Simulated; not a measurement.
Input:

Input:
```yaml
crystal:
  lattice:
    - [3.0746079213, 0.0, 0.0]
    - [-1.5373039607, 2.6626885666, 0.0]
    - [0.0, 0.0, 7.9237]
  atoms:
    - { symbol: Sc, position: [0.3333333333, 0.6666666667, 0.6994] }
    - { symbol: Sc, position: [0.3333333333, 0.6666666667, 0.3006] }
    - { symbol: P, position: [0.0, 0.0, 0.0] }
    - { symbol: B, position: [0.0, 0.0, 0.5] }
    - { symbol: B, position: [0.6666666667, 0.3333333333, 0.5] }
kpoints:
  mp_grid: { grid: [9, 9, 3] }
basis: { xc_grid: 2 }
hamiltonian:
  xc: pbe
  pseudopotentials: { paw: { folder: ./paw }, kind: paw }
scf:
  occupations: { method: gaussian, width: 0.05 }
relax:
  f_tol: 0.02
  max_steps: 150
  cell: {}
output: { eigenvalues: true }
```

Output (shortened):

```
Pseudopotential: Sc, paw, valence charge 11
Pseudopotential: P, paw, valence charge 5
Pseudopotential: B, paw, valence charge 3
Functional definition: PBE
Crystal: 5 atoms, lattice volume = 64.869 Å³
Basis set: ecut = 420 eV, 1239 PW (Γ), exchange–correlation on 48×48×108 points (8 copies of the dense FFT grid, shifted against one another)
Bands: 22, of which v1, the nominal top of the filled ones, is band 17 counted from 1 (16 counted from 0)
Symmetry: 12 space group operations
Space group: P-6m2 (ITA 187), of the structure as read, at distance tolerance 4.0e-5 Å
k-points: 24 of 243 (time reversal used)
the last iteration of the SCF fills more bands at one k-point than at another …
SCF 1 converged in 10 iterations: F = -5342.519468 eV  dr2 = 1.03e-9
relax step   1: F+E_penalty+E_count = -5342.51946785 eV  Δ(F+E_penalty+E_count) = +0.000e0 eV  max|allowed force component| = 2.980e0 eV/Å  Δτ_max = 0.0000 Å  P = +7.748 GPa  Ω = 64.869 Å³  (10 SCF iters, dr2 threshold 1.00e-7 eV, accepted)
Crystal: 5 atoms, lattice volume = 63.675 Å³
Basis set: ecut = 420 eV, 1249 PW (Γ), exchange–correlation on 48×48×108 points (8 copies of the dense FFT grid, shifted against one another)
SCF 2 converged in 7 iterations: F = -5343.282763 eV  dr2 = 5.74e-8
relax step   2: F+E_penalty+E_count = -5343.28276348 eV  Δ(F+E_penalty+E_count) = -7.633e-1 eV  max|allowed force component| = 5.426e-1 eV/Å  Δτ_max = 0.1948 Å  P = +3.824 GPa  Ω = 63.675 Å³  energy of the carried Pulay correction = +4.166e-4 eV  (7 SCF …
Crystal: 5 atoms, lattice volume = 64.978 Å³
Basis set: ecut = 420 eV, 1297 PW (Γ), exchange–correlation on 48×48×108 points (8 copies of the dense FFT grid, shifted against one another)
the search or the solves at the SCF's close seem to have found levels that the self-consistency loop had missed (the run counts 1) …
SCF 3 converged in 7 iterations: F = -5343.452550 eV  dr2 = 7.19e-8
relax step   3: F+E_penalty+E_count = -5343.45255027 eV  Δ(F+E_penalty+E_count) = -1.698e-1 eV  max|allowed force component| = 5.171e-1 eV/Å  Δτ_max = 0.0628 Å  P = +0.997 GPa  Ω = 64.978 Å³  energy of the carried Pulay correction = -3.773e-5 eV  (7 SCF …
Crystal: 5 atoms, lattice volume = 64.987 Å³
SCF 4 converged in 8 iterations: F = -5343.471526 eV  dr2 = 7.01e-10
relax step   4: F+E_penalty+E_count = -5343.47152639 eV  Δ(F+E_penalty+E_count) = -1.898e-2 eV  max|allowed force component| = 1.177e-1 eV/Å  Δτ_max = 0.0319 Å  P = +0.832 GPa  Ω = 64.987 Å³  energy of the carried Pulay correction = -4.061e-5 eV  (8 SCF …
Crystal: 5 atoms, lattice volume = 65.355 Å³
SCF 5 converged in 7 iterations: F = -5343.473632 eV  dr2 = 3.24e-9
relax step   5: F+E_penalty+E_count = -5343.47363163 eV  Δ(F+E_penalty+E_count) = -2.105e-3 eV  max|allowed force component| = 1.378e-2 eV/Å  Δτ_max = 0.0106 Å  P = +0.037 GPa  Ω = 65.355 Å³  energy of the carried Pulay correction = -1.674e-4 eV  (7 SCF …
Crystal: 5 atoms, lattice volume = 65.399 Å³
SCF 6 converged in 6 iterations: F = -5343.473722 eV  dr2 = 2.70e-10
relax step   6: F+E_penalty+E_count = -5343.47372166 eV  Δ(F+E_penalty+E_count) = -9.004e-5 eV  max|allowed force component| = 6.158e-4 eV/Å  Δτ_max = 0.0027 Å  P = -0.032 GPa  Ω = 65.399 Å³  energy of the carried Pulay correction = -1.824e-4 eV  (6 SCF …
Crystal: 5 atoms, lattice volume = 65.390 Å³
SCF 7 converged in 5 iterations: F = -5343.473732 eV  dr2 = 1.74e-9
relax step   7: F+E_penalty+E_count = -5343.47373202 eV  Δ(F+E_penalty+E_count) = -1.036e-5 eV  max|allowed force component| = 3.933e-4 eV/Å  Δτ_max = 0.0005 Å  P = -0.002 GPa  Ω = 65.390 Å³  energy of the carried Pulay correction = -1.793e-4 eV  (5 SCF …
Crystal: 5 atoms, lattice volume = 65.390 Å³
Basis set: ecut = 420 eV, 1297 PW (Γ), exchange–correlation on 48×48×100 points (8 copies of the dense FFT grid, shifted against one another)
SCF 8 converged in 5 iterations: F = -5343.475412 eV  dr2 = 3.27e-11
relax step   8: F+E_penalty+E_count = -5343.47541213 eV  Δ(F+E_penalty+E_count) = -1.680e-3 eV  max|allowed force component| = 2.501e-4 eV/Å  Δτ_max = 0.0000 Å  P = +0.032 GPa  Ω = 65.390 Å³  stress off target by 5.70e-2 GPa  SCF on the basis re-selected at …
Crystal: 5 atoms, lattice volume = 65.409 Å³
SCF 9 converged in 6 iterations: F = -5343.475415 eV  dr2 = 1.52e-11
relax step   9: F+E_penalty+E_count = -5343.47541506 eV  Δ(F+E_penalty+E_count) = -2.935e-6 eV  max|allowed force component| = 3.064e-4 eV/Å  Δτ_max = 0.0006 Å  P = +0.000 GPa  Ω = 65.409 Å³  energy of the carried Pulay correction = -5.268e-6 eV  (6 SCF …
Crystal: 5 atoms, lattice volume = 65.409 Å³
SCF 10 converged in 3 iterations: F = -5343.475427 eV  dr2 = 4.69e-11
relax step  10: F+E_penalty+E_count = -5343.47542691 eV  Δ(F+E_penalty+E_count) = -1.185e-5 eV  max|allowed force component| = 3.124e-4 eV/Å  Δτ_max = 0.0000 Å  P = +0.000 GPa  Ω = 65.409 Å³  stress off target by 1.78e-3 GPa  SCF on the basis re-selected at …
SCF converged after 3 iterations
Stability not checked: this state was not tested for a lower state beside it, because too few of the mixer's solves of this state at the end of the SCF gave a …
Free energy (F): -5343.475427 eV
Harris-Foulkes:  -5343.475427 eV  (|F-HF|=5.64e-11)
Internal energy: -5343.472662 eV  (E = F + TS)
E sigma→0 (E₀):  -5343.474045 eV
Entropy (-TS):   -0.002764 eV (-0.553 meV/atom)
Fermi energy:    11.417584 eV
--- Per-component energies (eV) ---
  E_band       = -222.959098
  E_kinetic    = 585.355158
  E_local      = -1633.600867  (includes V_loc(G=0)·N_el)
  E_nonlocal   = 331.395924
  E_hartree    = 602.245265
  E_xc         = -312.815040
  E_vxc        = -352.930600  (∫ρ·V_xc dr)
  E_paw        = -2695.400355  (= ΣΔE_a)
  E_vpaw       = -357.669303  (= ΣTr[D̂ρ^β])
  E_aug_tail   = 0.000105  (compensation charges beyond the density's cutoff)
  E_ewald      = -2220.652855
  E_smearing   = -0.002764  (= −TS)
  E_closure    = 0.000000  (closes the sum)
  Σ components = -5343.475427   (vs F -5343.475427, Δ=0.00e0)
--- Forces (eV/Å), atoms counted from 1 ---
  atom   1  Sc     0.00000000     0.00000000    -0.00031241
  atom   2  Sc     0.00000000     0.00000000     0.00031241
  atom   3  P      0.00000000     0.00000000     0.00000000
  atom   4  B      0.00000000     0.00000000     0.00000000
  atom   5  B      0.00000000     0.00000000     0.00000000
  max |Σ_I F_I| component: 5.32e-17 eV/Å
--- Stress (GPa, compression-positive) ---
       -0.000304       0.000000       0.000000
        0.000000      -0.000304       0.000000
        0.000000       0.000000       0.001776
  P = ⅓ Tr σ = 0.0004 GPa (0.004 kbar)
--- Band table (eV; the first three rows and the last of 24) ---
  k-point 0: bands = ["-37.3530", "-37.3443", "-16.1588", "-16.0101", "-15.8421", "-15.8421", "-15.8318", "-15.8318", "-0.4716", "0.9494", "5.5703", "9.7960", "10.3881", "10.3881", "10.6241", "12.4520", "12.4520", "13.2840", "13.2840", "13.8499", "13.8499", "14.1618"]
  k-point 1: bands = ["-37.3516", "-37.3457", "-16.1291", "-16.0407", "-15.8404", "-15.8404", "-15.8335", "-15.8335", "-0.2387", "0.5666", "6.3568", "8.1775", "10.4488", "10.4488", "12.0249", "12.2078", "12.2078", "13.3297", "13.3297", "13.5532", "14.1454", "14.1454"]
  k-point 2: bands = ["-37.3472", "-37.3385", "-16.1475", "-16.0021", "-15.8895", "-15.8772", "-15.8526", "-15.8419", "-0.2620", "1.0704", "5.8313", "9.5743", "9.6813", "10.1229", "10.7479", "11.6071", "12.0569", "12.8807", "13.4984", "14.1692", "14.2344", "14.5724"]
  k-point 23: bands = ["-37.2953", "-37.2899", "-16.1163", "-16.1051", "-16.1032", "-16.0916", "-16.0277", "-15.9548", "2.4674", "4.1987", "4.2062", "6.3319", "7.5584", "8.0665", "8.7010", "10.0027", "10.0903", "12.2282", "14.5190", "14.6825", "15.0131", "15.5919"]
--- Relaxed structure (8 steps of the walk, 8 accepted, 2 SCFs on fresh bases) ---
  F+E_penalty+E_count = -5343.47542691 eV   max|allowed force component| = 3.124e-4 eV/Å   (the final SCF, on the basis selected at the relaxed cell)
  cell:  # Å, volume = 65.4088 Å³
    - [3.229264063684992, 3.031958194391452e-11, 2.0281060292298177e-18]
    - [-1.6146320318687535, 2.7966247146642127, -1.0140530146313981e-18]
    - [5.2267164317914736e-18, 0.0, 7.2426607626667865]
  atoms:
    - { symbol: Sc, position: [0.3333333333333333, 0.6666666666666666, 0.7377626916682468] }
    - { symbol: Sc, position: [0.3333333333333333, 0.6666666666666666, 0.26223730833175307] }
    - { symbol: P, position: [-1.480297366145334e-17, -2.3684757860264055e-17, 0.0] }
    - { symbol: B, position: [-1.4802973661453342e-17, -2.3684757860264058e-17, 0.5] }
    - { symbol: B, position: [0.6666666666666667, 0.33333333333333337, 0.5] }
```

Cost: around 30 core-seconds (rough) on shared cores.

The start of the workflow was typed in or built on a structure type; neither database checked (COD, Materials Project) lists it. Whether it is the stable phase at ambient conditions was not checked. Symmetry was held in the PBE relaxation; its stability against distortions is not shown here. No spin polarisation was allowed.

Potentials: the earlier of the program's two PAW sets.

The program is a plane-wave DFT code.
